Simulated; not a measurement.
P2Ru in space group Pnnm (No. 58; Ru on 2a, P on 4g), the unnamed program at the PBE level (PAW). The conduction-band minimum lies on the Γ–Z line, 45 % of the way from Γ, with 2 equivalent valleys. Second derivatives d²E/dk² of the lowest band at one valley (eV·Å²), along Cartesian directions:

```
direction  d²E/dk²
---------  -------
[100]        19.16
[010]        4.040
[001]        9.155
[110]        11.58
[101]        14.16
[011]        6.599
```

### Question
Find the principal effective masses, the density-of-states mass and the conductivity mass.

### Answer
Off-diagonal terms follow from H_xy = H[110] − (H_xx + H_yy)/2, and m*/mₑ = 7.620 eV·Å² over each eigenvalue: 0.40, 0.83, 1.9. One valley's DOS mass (m₁m₂m₃)^(1/3) = 0.85, conductivity mass 3/(Σ 1/mᵢ) = 0.71 mₑ.

### Question
What effective density of states Nc follows at 300 K for parabolic valleys?

### Answer
Nc = 2.509e19 × 2 × (0.85)^(3/2) ≈ 3.9e19 cm⁻³.

The workflow started from an entry of the Crystallography Open Database (COD). Its standing as an ambient phase is unchecked. The cell was relaxed with PBE under the symmetry of its start; its stability against distortions is not shown here. The run is not spin-polarised. Scalar-relativistic: spin–orbit coupling is off unless named, which matters more the heavier the elements.

Potentials: the later of the program's two PAW sets.

Edges and masses are those of Kohn–Sham bands, whose gap is no quasiparticle gap.
